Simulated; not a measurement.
## CmPt2 in the MgCu2-type structure

Method: PBE+U (U_eff = 2 eV on Cm 5f), scalar-relativistic; collinear spin; PAW, 420 eV, Γ-centred 6×6×6 mesh, 0.05 eV Gaussian smearing. The datasets are the program's generated set soft_2.

```yaml
crystal:
  lattice:
    - [0.00000, 3.88283, 3.88283]
    - [3.88283, 0.00000, 3.88283]
    - [3.88283, 3.88283, 0.00000]
  atoms:
    - { symbol: Cm, position: [0.75000, 0.75000, 0.75000] }
    - { symbol: Cm, position: [0.50000, 0.50000, 0.50000] }
    - { symbol: Pt, position: [0.12500, 0.12500, 0.12500] }
    - { symbol: Pt, position: [0.62500, 0.12500, 0.12500] }
    - { symbol: Pt, position: [0.12500, 0.62500, 0.12500] }
    - { symbol: Pt, position: [0.12500, 0.12500, 0.62500] }
```

The start was a prototype's sites filled with these elements; the Crystallography Open Database holds the compound in this structure.

Magnetic state: ferromagnetic, site spin moments Cm 6.89 μB.

The run above is the reference. The same cell was run again with other input settings; several of them aren't fit for production, so the rows show the settings' effect and aren't properties of the material.

```tsv
keys changed	outcome	ΔE (meV/atom)	P (GPa)	gap on the mesh (eV)	cell moment (μB)	largest force component (eV/Å)	SCF iterations	rough core-seconds	new warnings
none (reference)	converged	0.0	0.0	metal	14.17	0.000	–	–	–
scf.occupations.width: 0.05 → 0.001; scf.algorithm: "density_mixing"	converged	0.0	0.0	metal	14.10	0.000	11	30	–
scf.occupations.method: "gaussian" → "cold"; scf.occupations.width: 0.05 → 0.3	converged	1.5	-0.1	metal	14.16	0.000	15	30	–
basis.xc_grid: 3; scf.mixing.preconditioner: "none"	converged	0.0	0.0	metal	14.17	0.000	12	30	–
accuracy: "low"; scf.eigensolver.kind: "davidson"; basis.precision: "f64"	converged	0.0	0.0	metal	14.17	0.000	12	30	–
```

These changes also left energy (to 0.1 meV/atom), pressure, gap, moment and forces as in the reference: scf.eigensolver.kind: "davidson".

ΔE is the energy with the smearing extrapolated to zero. It is left out where the change alters the Hamiltonian or the spin treatment. The varied runs start from atomic densities (corrected by the program's trained start where that serves), with the default search for lower states unless a row changes it, while the reference went on from a saved state, so a magnet may end in another state whatever the setting.

Question: What happens with these changes: kpoints.mp_grid.grid: [6, 6, 6] → [9, 9, 9]?

Answer: outcome converged, ΔE (meV/atom) 3.3, P (GPa) -0.1, gap on the mesh (eV) metal, cell moment (μB) 14.08, largest force component (eV/Å) 0.000, SCF iterations 12, rough core-seconds 70.

1 further run (cut off, refused for memory, with changed atoms or starts, or in doubt) is left out.

Of the reference: Scalar-relativistic only: spin–orbit splittings of the heavy atoms' levels are missing. The run wasn't fully tested for a lower electronic state. Site moments are of spin, integrated over atomic spheres. The relaxed cell is 6 % larger in volume than the cell of this structure in the Crystallography Open Database (18.47 Å³/atom, 1973).
